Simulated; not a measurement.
Relaxed-ion elastic tensor of MoPt (rock salt, Fm-3m) in GPa (Voigt order), r²SCAN (plane waves, PAW); density 13.62 g/cm³, 17.74 Å³ per atom.

```tsv
	1	2	3	4	5	6
1	256	191	191	0.0	0.0	0.0
2	191	256	191	0.0	0.0	0.0
3	191	191	256	0.0	0.0	0.0
4	0.0	0.0	0.0	9.9	0.0	0.0
5	0.0	0.0	0.0	0.0	9.9	0.0
6	0.0	0.0	0.0	0.0	0.0	9.9
```

### Question
Is the crystal mechanically stable?

### Answer
Yes: the smallest eigenvalue of C is 9.9 GPa.

### Question
Work out the Voigt, Reuss and Hill averages.

### Answer
K_V = 213, K_R = 213, K_H = 213; G_V = 19.0, G_R = 13.7, G_H = 16.4 GPa.

### Question
Give Young's modulus, Poisson's ratio, Pugh's ratio and the universal anisotropy index.

### Answer
E = 9KG/(3K + G) = 47.9 GPa; ν = 0.46; K/G = 12.97 (ductile by the Pugh limit of 1.75); A_U = 5G_V/G_R + K_V/K_R − 6 = 1.92.

### Question
Estimate the sound speeds and the Debye temperature.

### Answer
v_l = √((K + 4G/3)/ρ) = 4150 m/s, v_t = √(G/ρ) = 1100 m/s, mean 1250 m/s; Θ = (h/k)(3n/4πV)^(1/3) v_m = 143 K.

### Question
Give the Zener ratio and Young's modulus along [100], [110] and [111].

### Answer
A = 2C44/(C11 − C12) = 0.30; 1/E = S11 − 2(S11 − S12 − S44/2)Γ with Γ = 0, 1/4, 1/3 gives 93.4, 35.4, 29.3 GPa.

### Question
Solve the Christoffel equation for the three sound speeds along [100], [110], [111].

### Answer
Eigenvalues of C_ijkl n_j n_l equal ρv². In km/s, slowest first: [100] 0.85, 0.85, 4.34; [110] 0.85, 1.55, 4.14; [111] 1.36, 1.36, 4.07.

The start of the workflow was typed in or built on a structure type; neither database checked (COD, Materials Project) lists it. Whether it is the stable phase at ambient conditions was not checked. The r²SCAN relaxation kept the symmetry of its start; whether a distortion lowers the energy is not shown. No spin polarisation was allowed. The volume moved by 16 % from the start of the relaxation. Its formation energy is positive at this level, so the cell may be metastable or incomplete. As this level gives no gap, shear constants depend on the k-mesh and smearing (Fermi–Dirac, 0.1 eV here). Spin–orbit coupling is left out wherever it is not named.

Potentials: the earlier of the program's two PAW sets. The files were generated under PBE; for other functionals the program regenerates the frozen cores, and for LDA and PBEsol the local potential too.
